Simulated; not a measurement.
Crystals of one structure type (zinc blende), relaxed and computed with plane-wave PAW PBE.

| crystal | a (Å) | gap (eV) | ΔH_f (eV/atom) | electron conductivity mass (mₑ) | B₀ by P(V) fit (GPa) |
|---|---|---|---|---|---|
| BN | 3.624 | 4.46 | -1.17 | 0.39 | 371 |
| BP | 4.548 | 1.25 | -0.43 | 0.31 | 162 |
| BAs | 4.809 | 1.20 | -0.03 | 0.30 | 131 |
| InP | 5.960 | 0.44 | -0.24 | 0.036 | 59.2 |

All cells were relaxed under the symmetry of their starts (and spin orders); stability against distortions was not tested throughout. Scalar-relativistic: spin–orbit coupling is off unless named, which matters more the heavier the elements.

Potentials: the earlier of the program's two PAW sets.

Formation energies count from the lowest solids of the elements computed at the same level, not from gases.
